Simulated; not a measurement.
In PBEsol in a plane-wave PAW code, Ni3Sn4 in the monoclinic phase (C2/m; Ni on 2a, Ni on 4i, Sn on 4i, Sn on 4i) relaxes to a = 12.112 Å, b = 4.033 Å, c = 5.188 Å, β = 105.3°. Its formation energy from the elements is -0.27 eV/atom, with no fitted shifts.

Electronic character: metallic (no gap). Gap from PBEsol with spin–orbit coupling: none (metallic).

The bulk modulus is 114 GPa.

The first step of the workflow began from a Materials Project structure, measured or hypothetical; the Crystallography Open Database files this formula in space group No. 12, but the cells were not matched. Its standing as an ambient phase is unchecked. Symmetry was held in the PBEsol relaxation; whether a distortion lowers the energy is not shown. No spin polarisation was allowed. The program gave a warning on the electronic state, which may not be the lowest. Axis ratios of metals converge slowly with the k-mesh, so a and c are less sure than the volume. The references are the lowest solids computed at this level, not always the standard phases. Spin–orbit coupling is left out wherever it is not named.

Potentials: the earlier of the program's two PAW sets. The files were generated under PBE; for other functionals the program regenerates the frozen cores, and for LDA and PBEsol the local potential too.
